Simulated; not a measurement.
Crystals of one structure type (rock salt) and one family of elements, relaxed and computed with plane-wave PAW PBEsol.

```
crystal  V (Å³/atom)  K_Hill (GPa)
-------  -----------  ------------
CaO            13.54           116
SrO            16.80          93.8
BaO            20.68          77.8
CaS            22.34          61.6
CaSe           25.26          52.1
BaS            31.73             ?
BaTe           41.81          32.1
```

Question: Fit a straight line to ln K against ln V and predict the withheld value.

Answer: Least squares on the 6 shown rows: ln K = -1.18 × ln V + (7.842), with a scatter of 6 %. For BaS this gives 43.1. The run itself gave 46.5, a little further from the line than the scatter.

All cells were relaxed under the symmetry of their starts (and spin orders); stability against distortions was not tested throughout. Scalar-relativistic: spin–orbit coupling is off unless named, which matters more the heavier the elements.

Potentials: the later of the program's two PAW sets.
